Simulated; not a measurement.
A starting guess for NbAs:

```
CELL_PARAMETERS angstrom
      3.54110     0.00000     0.00000
     -1.77055     3.06668     0.00000
      0.00000     0.00000     3.45594
ATOMIC_POSITIONS crystal
  Nb 0.00000 0.00000 0.00000
  As 0.66667 0.33333 0.50000
```

Task: What pressure does PBEsol in a plane-wave PAW code find here?

Result: -12.1 GPa.

Task: Cell and atoms are relaxed under the start's symmetry. What changes?

Result: The volume shrinks by 8.7 % and the energy changes by -70 meV/atom; space group P-6m2. Structure at the end of this first relaxation, on a coarse k-mesh:
```
CELL_PARAMETERS angstrom
      3.38060     0.00000     0.00000
     -1.69030     2.92769     0.00000
      0.00000     0.00000     3.46248
ATOMIC_POSITIONS crystal
  Nb 0.00000 0.00000 0.00000
  As 0.66667 0.33333 0.50000
```

The cell is a constructed one: a structure type filled with these elements; neither database checked (COD, Materials Project) lists it. COD files the formula under space group No. 109, so this cell is another polymorph or a model. Its standing as an ambient phase is unchecked. Symmetry was held in the PBEsol relaxation; whether a distortion lowers the energy is not shown. The run is not spin-polarised.

Potentials: the later of the program's two PAW sets.
